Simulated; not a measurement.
IrO$_{2}$ (rutile, P4_2/mnm) under volume change, DFT-r²SCAN with PAW potentials, shape and atoms relaxed at each volume.

```
V (Å³/atom)  E − E(relaxed) (meV/atom)  P (GPa)
-----------  -------------------------  -------
9.656                             93.1    34.06
9.974                             39.0    20.77
10.292                             9.2     9.52
10.611                             0.0     0.00
10.929                             ___      ___
11.247                             ___      ___
11.566                            66.3   -20.47
```

Task: Complete the blanks.

Result: 
- 11.247, E − E(relaxed) (meV/atom): 31.1
- 11.247, P (GPa): -14.80
- 10.929, E − E(relaxed) (meV/atom): 8.2
- 10.929, P (GPa): -8.04

Task: What does a third-order Birch–Murnaghan fit give for V₀, B₀ and B′?

Result: V₀ = 10.61 Å³/atom, B₀ = 290 GPa, B′ = 4.6.

Symmetry was held in the r²SCAN relaxation. The run is not spin-polarised. Spin–orbit coupling is left out wherever it is not named.

Potentials: the earlier of the program's two PAW sets. The files were generated under PBE; for other functionals the program regenerates the frozen cores, and for LDA and PBEsol the local potential too.
